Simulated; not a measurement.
Ti3GeC2 (space group P6_3/mmc)

```yaml
crystal:
  lattice:
    - [3.04180, 0.00000, 0.00000]
    - [-1.52090, 2.63427, 0.00000]
    - [0.00000, 0.00000, 17.53369]
  atoms:
    - { symbol: Ti, position: [0.66667, 0.33333, 0.86698] }
    - { symbol: Ti, position: [0.33333, 0.66667, 0.13302] }
    - { symbol: Ti, position: [0.33333, 0.66667, 0.36698] }
    - { symbol: Ti, position: [0.66667, 0.33333, 0.63302] }
    - { symbol: Ti, position: [0.00000, 0.00000, 0.00000] }
    - { symbol: Ti, position: [0.00000, 0.00000, 0.50000] }
    - { symbol: Ge, position: [0.00000, 0.00000, 0.75000] }
    - { symbol: Ge, position: [0.00000, 0.00000, 0.25000] }
    - { symbol: C, position: [0.66667, 0.33333, 0.42826] }
    - { symbol: C, position: [0.33333, 0.66667, 0.57174] }
    - { symbol: C, position: [0.33333, 0.66667, 0.92826] }
    - { symbol: C, position: [0.66667, 0.33333, 0.07174] }
```

The slice is a (0001) plane (indices of the conventional cell) through the point (0.667, 0.333, 0.867) (fractional), spanned by u = [110] and v = [1 -1 0] in vectors of this cell: u (3.04 Å) and v (5.27 Å, at 90° to u). It covers one period; positions are fractions (u, v).

Method: LDA (plane waves to 420 eV, PAW, scalar-relativistic). k mesh 14×14×3. These are valence fields of a PAW run, semicore shells included where kept as valence: close to a nucleus they are smooth pseudo fields. This structure of Ti3GeC2 comes from the Materials Project and wasn't matched to a measured cell, so whether it has been observed is unchecked. Ti3GeC2 is run without spin polarisation. Ti3GeC2 was relaxed with its symmetry unable to fall.

Sketch the electrostatic potential energy of an electron, from the cell's mean on this plane as a map.


```
|xxxxxxxxxxxx00557788775500xxxxxxxxxx|
|xxxxxxxxxx001155888888551100xxxxxxxx|
|xxxxxxxxxx003366889988663300xxxxxxxx|
|xxxxxxxx0011557799999977551100xxxxxx|
|xxxxxx00114477889999998877441100xxxx|
|000000335577889999999999887755330000|
|444455667788889999999999888877665544|
|777777888888887777777777888888887777|
|888888888877665544444455667788888888|
|999988887755330000000000335577888899|
|99998877551100xxxxxxxxxx001155778899|
|998877551100xxxxxxxxxxxxxx0011557788|
|9988663300xxxxxxxxxxxxxxxxxx00336688|
|8888661100xxxxxxxxxxxxxxxxxx00116688|
|88775500xxxxxxxxxxxxxxxxxxxxxx005577|
|88775500xxxxxxxxxxxxxxxxxxxxxx005577|
|88775500xxxxxxxxxxxxxxxxxxxxxx005577|
|8888551100xxxxxxxxxxxxxxxxxx00115588|
|9988663300xxxxxxxxxxxxxxxxxx00336688|
|999977551100xxxxxxxxxxxxxx0011557799|
|99998877441100xxxxxxxxxx001144778899|
|999999887755330000000000335577889999|
|999999888877665544444455667788889999|
|777777888888887777777777888888887777|
|444455667788888888888888888877665544|
|000000335577888899999988887755330000|
|xxxxxx00115577889999998877551100xxxx|
|xxxxxxxx0011557788998877551100xxxxxx|
|xxxxxxxxxx003366889988663300xxxxxxxx|
|xxxxxxxxxx001166888888661100xxxxxxxx|
|xxxxxxxxxxxx00557788775500xxxxxxxxxx|
|xxxxxxxxxxxx00557788775500xxxxxxxxxx|
```
Scale: ten equal steps from 1.00 (start of '0') to 9.81 (end of '9'), in the order '0123456789'. Values: electrostatic potential energy of an electron, from the cell's mean, in eV. The map has 18 points along u (two characters each, u = 0 at the left) and 32 along v (v = 0 in the bottom row). Points within 0.9 Å of a nucleus are blanked (x), as the pseudised field means little there. Values under 1 eV are set to 1. The zero, the cell's mean, hangs on the PAW cores.
